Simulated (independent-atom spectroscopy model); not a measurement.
X-ray reflectivity of AlN / SiO₂

Model calculation of the specular X-ray reflectivity by Parratt recursion with Névot-Croce roughness and Henke factors; no beam divergence or background; θ is the grazing angle of incidence, not 2θ. Photon energy 8047.8 eV; layers from the top.

| layer | density (g/cm³) | thickness (nm) | roughness of its top (nm) |
| --- | --- | --- | --- |
| AlN | 2.98 | 23.7 | 0.25 |
| SiO₂ | 2.2 | substrate | 0.67 |

| θ (°) | log₁₀ R |
| --- | --- |
| 0.09 | 0.00 |
| 0.13 | -0.01 |
| 0.17 | -0.01 |
| 0.21 | -0.02 |
| 0.25 | -0.20 |
| 0.29 | -1.02 |
| 0.33 | -1.48 |
| 0.37 | -1.45 |
| 0.41 | -1.86 |
| 0.45 | -2.35 |
| 0.49 | -2.22 |
| 0.53 | -2.24 |
| 0.57 | -2.55 |
| 0.61 | -2.92 |
| 0.65 | -2.84 |
| 0.69 | -2.78 |
| 0.73 | -2.97 |
| 0.77 | -3.31 |
| 0.81 | -3.35 |
| 0.85 | -3.23 |
| 0.89 | -3.29 |
| 0.93 | -3.56 |
| 0.97 | -3.75 |
| 1.01 | -3.65 |
| 1.05 | -3.61 |
| 1.09 | -3.76 |
| 1.13 | -4.00 |
| 1.17 | -4.03 |
| 1.21 | -3.93 |
| 1.25 | -3.97 |
| 1.29 | -4.16 |
| 1.33 | -4.31 |
| 1.37 | -4.26 |
| 1.41 | -4.22 |
| 1.45 | -4.32 |
| 1.49 | -4.49 |
| 1.53 | -4.54 |
| 1.57 | -4.49 |
| 1.61 | -4.50 |
| 1.65 | -4.63 |
| 1.69 | -4.75 |
| 1.73 | -4.75 |
| 1.77 | -4.72 |
| 1.81 | -4.78 |
| 1.85 | -4.90 |
| 1.89 | -4.96 |
| 1.93 | -4.95 |
| 1.97 | -4.96 |
| 2.01 | -5.03 |
| 2.05 | -5.13 |
| 2.09 | -5.16 |
| 2.13 | -5.15 |
| 2.17 | -5.19 |
| 2.21 | -5.27 |
| 2.25 | -5.33 |
| 2.29 | -5.34 |
| 2.33 | -5.36 |
| 2.37 | -5.41 |
| 2.41 | -5.48 |
| 2.45 | -5.52 |

The reflectivity stays below one half from 0.29° on. Away from its ends the grid shows 9 minima deeper than 0.02 in log₁₀ R, and log₁₀ R is -5.5 at 2.45°.
